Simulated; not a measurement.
Input file for the program:

Input:
```yaml
crystal:
  lattice:
    - [3.1185793571, 0.0, 0.0]
    - [-1.5592896785, 2.700768947, 0.0]
    - [0.0, 0.0, 26.0]
  periodic: [true, true, false]
  atoms:
    - { symbol: Li, position: [0.3333333333, 0.6666666667, 0.5] }
    - { symbol: F, position: [0.6666666667, 0.3333333333, 0.5] }
kpoints:
  mp_grid: { grid: [12, 12, 1] }
basis: { xc_grid: 2 }
hamiltonian:
  xc: pbe
  pseudopotentials: { kind: paw }
scf:
  occupations: { method: gaussian, width: 0.01 }
relax:
  f_tol: 0.002
  max_steps: 80
  cell: { stress_2d_tol: 0.01 }
output:
  eigenvalues: true
```

Output (shortened):

```
Pseudopotential: Li, paw, valence charge 3
Pseudopotential: F, paw, valence charge 7
Functional definition: PBE
Crystal: 2 atoms, lattice volume = 218.987 Å³
Basis set: ecut = 420 eV, 4275 PW (Γ), exchange–correlation on 48×48×360 points (8 copies of the dense FFT grid, shifted against one another)
Bands: 9, of which v1, the nominal top of the filled ones, is band 5 counted from 1 (4 counted from 0)
Symmetry: 12 space group operations
Space group: P-6m2 (ITA 187), of the structure as read, at distance tolerance 6.0e-5 Å
k-points: 19 of 144 (time reversal used)
SCF iter   1: F=—  HF=-1015.950109 eV  |F-HF|=—  |Δ(HF+E_count)|=         —  Δρ=6.19e-4  dr2=1.61e-3  ethr=1.77e-3  ⟨swp⟩=6.1  Hψ=1251  notcnv=0
preconditioner: auto → none
SCF iter   2: F=—  HF=-1015.949488 eV  |F-HF|=—  |Δ(HF+E_count)|=   6.21e-4  Δρ=4.31e-4  dr2=3.53e-4  ethr=1.61e-5  ⟨swp⟩=3.2  Hψ=501  notcnv=0
SCF iter   3: F=—  HF=-1015.949510 eV  |F-HF|=—  |Δ(HF+E_count)|=   2.20e-5  Δρ=1.58e-4  dr2=8.56e-5  ethr=3.53e-6  ⟨swp⟩=2.9  Hψ=340  notcnv=0
SCF iter   4: F=—  HF=-1015.949576 eV  |F-HF|=—  |Δ(HF+E_count)|=   6.54e-5  Δρ=2.37e-5  dr2=7.30e-7  ethr=8.56e-7  ⟨swp⟩=3.6  Hψ=384  notcnv=0
iter 5 did not close the SCF: its close was put off for the readings that it lacked (scf_convergence_deferred on its scf_iter line)
SCF iter   5: F=-1015.949582 eV  HF=-1015.949582 eV  |F-HF|=2.44e-8  |Δ(HF+E_count)|=   6.44e-6  Δρ=8.03e-6  dr2=7.24e-8  ethr=7.30e-9  ⟨swp⟩=3.6  Hψ=415  notcnv=0
iter 6 did not close the SCF: its close was put off until two iterations running show no level that it waits for move by more than its bar …
SCF iter   6: F=-1015.949582 eV  HF=-1015.949582 eV  |F-HF|=1.25e-9  |Δ(HF+E_count)|=   1.46e-7  Δρ=1.71e-6  dr2=3.06e-9  ethr=7.24e-10  ⟨swp⟩=5.0  Hψ=968  notcnv=0
SCF iter   7: F=-1015.949582 eV  HF=-1015.949582 eV  |F-HF|=9.09e-13  |Δ(HF+E_count)|=  3.53e-10  Δρ=6.46e-8  dr2=4.84e-12  ethr=3.06e-11  ⟨swp⟩=2.5  Hψ=620  notcnv=0
SCF 1 converged in 7 iterations: F = -1015.949582 eV  dr2 = 4.84e-12
relax step   1: F+E_penalty+E_count = -1015.94958218 eV  Δ(F+E_penalty+E_count) = +0.000e0 eV  max|allowed force component| = 1.619e-17 eV/Å  Δτ_max = 0.0000 Å  P = +0.032 N/m  Ω = 218.987 Å³  fix = [c, alpha, beta]  reactions: c +0.000 N/m  (7 SCF iters, dr2 …
Crystal: 2 atoms, lattice volume = 219.049 Å³
iter 1 solved again at ethr=4.33e-9 eV; its pass at ethr=3.10e-3 eV (dr2=4.33e-7 eV) is discarded
SCF iter   1: F=—  HF=-1015.949591 eV  |F-HF|=—  |Δ(HF+E_count)|=         —  Δρ=1.10e-5  dr2=3.10e-7  ethr=4.33e-9  ⟨swp⟩=2.3  Hψ=1358  notcnv=0
preconditioner: auto → none
SCF iter   2: F=—  HF=-1015.949565 eV  |F-HF|=—  |Δ(HF+E_count)|=   2.56e-5  Δρ=6.19e-6  dr2=4.13e-8  ethr=3.10e-9  ⟨swp⟩=2.0  Hψ=266  notcnv=0
SCF iter   3: F=—  HF=-1015.949565 eV  |F-HF|=—  |Δ(HF+E_count)|=   1.01e-8  Δρ=1.41e-6  dr2=7.18e-9  ethr=4.13e-10  ⟨swp⟩=2.3  Hψ=240  notcnv=0
SCF iter   4: F=-1015.949565 eV  HF=-1015.949565 eV  |F-HF|=2.65e-10  |Δ(HF+E_count)|=   1.57e-9  Δρ=5.77e-7  dr2=8.07e-10  ethr=2.64e-11  ⟨swp⟩=5.3  Hψ=770  notcnv=0
SCF 2 converged in 4 iterations: F = -1015.949565 eV  dr2 = 8.07e-10
relax step   2: F+E_penalty+E_count = -1015.94956504 eV  Δ(F+E_penalty+E_count) = +1.714e-5 eV  max|allowed force component| = 6.708e-17 eV/Å  Δτ_max = 0.0000 Å  P = +0.024 N/m  Ω = 219.049 Å³  energy of the carried Pulay correction = -2.137e-5 eV  fix = [c, …
Crystal: 2 atoms, lattice volume = 219.232 Å³
iter 1 solved again at ethr=4.13e-8 eV; its pass at ethr=3.10e-3 eV (dr2=4.13e-6 eV) is discarded
SCF iter   1: F=—  HF=-1015.949551 eV  |F-HF|=—  |Δ(HF+E_count)|=         —  Δρ=3.47e-5  dr2=3.03e-6  ethr=4.13e-8  ⟨swp⟩=2.2  Hψ=1341  notcnv=0
preconditioner: auto → none
SCF iter   2: F=—  HF=-1015.949527 eV  |F-HF|=—  |Δ(HF+E_count)|=   2.43e-5  Δρ=2.38e-5  dr2=6.25e-7  ethr=3.03e-8  ⟨swp⟩=2.0  Hψ=247  notcnv=0
SCF iter   3: F=—  HF=-1015.949508 eV  |F-HF|=—  |Δ(HF+E_count)|=   1.94e-5  Δρ=4.42e-6  dr2=7.85e-8  ethr=6.25e-9  ⟨swp⟩=2.1  Hψ=231  notcnv=0
SCF iter   4: F=—  HF=-1015.949508 eV  |F-HF|=—  |Δ(HF+E_count)|=   2.37e-8  Δρ=1.24e-6  dr2=2.98e-9  ethr=7.85e-10  ⟨swp⟩=2.5  Hψ=246  notcnv=0
SCF iter   5: F=-1015.949508 eV  HF=-1015.949508 eV  |F-HF|=4.08e-11  |Δ(HF+E_count)|=  4.56e-10  Δρ=1.68e-7  dr2=4.02e-11  ethr=1.47e-11  ⟨swp⟩=5.6  Hψ=833  notcnv=0
SCF 3 converged in 5 iterations: F = -1015.949508 eV  dr2 = 4.02e-11
relax step   3: F+E_penalty+E_count = -1015.94950755 eV  Δ(F+E_penalty+E_count) = +5.749e-5 eV  max|allowed force component| = 5.320e-17 eV/Å  Δτ_max = 0.0000 Å  P =  0.000 N/m  Ω = 219.232 Å³  energy of the carried Pulay correction = -8.416e-5 eV  fix = [c, …
Crystal: 2 atoms, lattice volume = 219.232 Å³
iter 1 solved again at ethr=3.74e-8 eV; its pass at ethr=3.10e-3 eV (dr2=3.74e-6 eV) is discarded
SCF iter   1: F=—  HF=-1015.949588 eV  |F-HF|=—  |Δ(HF+E_count)|=         —  Δρ=5.51e-6  dr2=1.57e-8  ethr=3.74e-8  ⟨swp⟩=4.2  Hψ=1859  notcnv=0
preconditioner: auto → none
SCF iter   2: F=—  HF=-1015.949560 eV  |F-HF|=—  |Δ(HF+E_count)|=   2.75e-5  Δρ=4.08e-6  dr2=2.00e-8  ethr=1.57e-10  ⟨swp⟩=3.2  Hψ=407  notcnv=0
SCF iter   3: F=—  HF=-1015.949563 eV  |F-HF|=—  |Δ(HF+E_count)|=   3.15e-6  Δρ=1.81e-6  dr2=1.69e-9  ethr=1.57e-10  ⟨swp⟩=2.0  Hψ=228  notcnv=0
SCF iter   4: F=—  HF=-1015.949569 eV  |F-HF|=—  |Δ(HF+E_count)|=   5.36e-6  Δρ=3.07e-7  dr2=4.27e-11  ethr=1.69e-11  ⟨swp⟩=2.2  Hψ=308  notcnv=0
SCF iter   5: F=—  HF=-1015.949569 eV  |F-HF|=—  |Δ(HF+E_count)|=   5.20e-7  Δρ=6.52e-8  dr2=6.14e-12  ethr=4.27e-13 (applied; sched 1.00e-12)  ⟨swp⟩=2.2  Hψ=328  notcnv=0
SCF iter   6: F=-1015.949569 eV  HF=-1015.949569 eV  |F-HF|=2.20e-10  |Δ(HF+E_count)|=   9.53e-9  Δρ=2.48e-8  dr2=7.41e-13  ethr=1.00e-12  ⟨swp⟩=4.4  Hψ=889  notcnv=0
SCF 4 converged in 6 iterations: F = -1015.949569 eV  dr2 = 7.41e-13
relax step   4: F+E_penalty+E_count = -1015.94956919 eV  Δ(F+E_penalty+E_count) = -6.164e-5 eV  max|allowed force component| = 3.238e-17 eV/Å  Δτ_max = 0.0000 Å  P = +0.002 N/m  Ω = 219.232 Å³  fix = [c, alpha, beta]  reactions: c +0.000 N/m  stress off …
basis re-selected at this cell: Δ(F+E_penalty+E_count) = -6.164e-5 eV, ΔP = +0.003 N/m vs the last step
the relaxation is at rest under the 12 symmetry operations that the run kept from its start: a minimum is not shown …
SCF converged after 6 iterations
Free energy (F): -1015.949569 eV
Harris-Foulkes:  -1015.949569 eV  (|F-HF|=2.20e-10)
Internal energy: -1015.949569 eV  (E = F + TS)
E sigma→0 (E₀):  -1015.949569 eV
Fermi energy:    -4.493658 eV
--- Per-component energies (eV) ---
  E_band       = -200.384317
  E_kinetic    = 229.806939
  E_local      = -7219.469404  (includes V_loc(G=0)·N_el)
  E_nonlocal   = 40.441208
  E_hartree    = 3472.457673
  E_xc         = -91.356793
  E_vxc        = -117.103202  (∫ρ·V_xc dr)
  E_paw        = -221.763421  (= ΣΔE_a)
  E_vpaw       = -78.977264  (= ΣTr[D̂ρ^β])
  E_aug_tail   = 0.002076  (compensation charges beyond the density's cutoff)
  E_ewald      = 2773.932152
  E_smearing   =  0.000000  (= −TS)
  E_closure    =  0.000000  (closes the sum)
  Σ components = -1015.949569   (vs F -1015.949569, Δ=0.00e0)
  [band-id]    e_kinetic+e_local+e_nonlocal+2·e_hartree+e_vxc+e_vpaw+e_augmentation_tail = -200.384299   (vs E_band -200.384317, Δ=1.79e-5)
--- Forces (eV/Å), atoms counted from 1 ---
  atom   1  Li     0.00000000     0.00000000     0.00000000
  atom   2  F      0.00000000     0.00000000     0.00000000
  max |Σ_I F_I| component: 8.33e-17 eV/Å
--- 2D stress c σ (N/m, compression-positive) ---
        0.002480       0.000000       0.000000
        0.000000       0.002480       0.000000
        0.000000       0.000000       0.000000
  P = ½ c Tr σ = 0.0025 N/m
--- Band table (eV; the first three rows and the last of 19) ---
  k-point 0: bands = ["-48.3524", "-26.7189", "-8.4756", "-8.0141", "-8.0141", "-1.1211 (-1.1211°)", "-0.3806 (-0.3826°)", "0.2814", "0.4403"]
  k-point 1: bands = ["-48.3508", "-26.7189", "-8.4406", "-8.0835", "-8.0423", "-0.9690 (-0.9690°)", "-0.2555 (-0.2572°)", "0.4249", "0.5777"]
  k-point 2: bands = ["-48.3464", "-26.7189", "-8.3441", "-8.2694", "-8.1184", "-0.5201 (-0.5202°)", "0.1176 (0.1164°)", "0.8548", "0.9903"]
  k-point 18: bands = ["-48.3256", "-26.7155", "-9.2384", "-8.3384", "-7.8662", "4.4255", "4.8777 (4.8778°)", "5.7326", "5.7800"]
  ° read free of the cell's end (the report's vacuum.weakly_bound_levels)
--- Relaxed structure (3 steps of the walk, 3 accepted, 1 SCFs on fresh bases) ---
  F+E_penalty+E_count = -1015.94956919 eV   max|allowed force component| = 3.238e-17 eV/Å   (the final SCF, on the basis selected at the relaxed cell)
  cell:  # Å, volume = 219.2316 Å³
    - [3.120322955455546, -2.8883585777199148e-11, 0.0]
    - [-1.560161477702759, 2.702278947450684, 0.0]
    - [0.0, 0.0, 26.0]
  atoms:
    - { symbol: Li, position: [0.3333333333333332, 0.6666666666666665, 0.5] }
    - { symbol: F, position: [0.6666666666666666, 0.33333333333333326, 0.5] }
```

Cost: roughly 18 core-seconds on shared cores.

The layer was typed in or built on a layer type; whether it exists free-standing was not checked. It is flat by the symmetry kept. The cell was relaxed with PBE under the symmetry of its start; its stability against distortions is not shown here.

Potentials: the later of the program's two PAW sets.

The program is a plane-wave DFT code.
